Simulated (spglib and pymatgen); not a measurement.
A powder of BeS is cubic.

Simulated powder pattern, Cu Kα, λ = 1.54184 Å (kinematic, ideal powder, no thermal factors, no anomalous dispersion; the 18 strongest lines at most, above 1 %, up to 2θ = 90°):

| 2θ (°) | I/Imax (%) |
|---|---|
| 31.82 | 100 |
| 36.91 | 30 |
| 53.19 | 40 |
| 63.33 | 34 |
| 66.51 | 6.1 |
| 78.57 | 6.3 |
| 87.26 | 15 |

Task: Index the lines and give the lattice centring and cell parameters.

Result: With 1/d² = (h² + k² + l²)/a², the values of sin²θ stand in the ratios 3 : 4 : 8 : 11 : 12 : 16 : 19. Centring F, a = b = c = 4.870 Å, α = β = γ = 90.00°. Lines: 31.82° (111), 36.91° (200), 53.19° (220), 63.33° (311), 66.51° (222), 78.57° (400), 87.26° (331). The structure behind the pattern has space group F-43m (No. 216); the lines alone need not fix it.

The structure is the DFT-relaxed one (GGA, GGA+U or r2SCAN) of Materials Project entry mp-422. By spglib and pymatgen, symprec 0.01 Å.
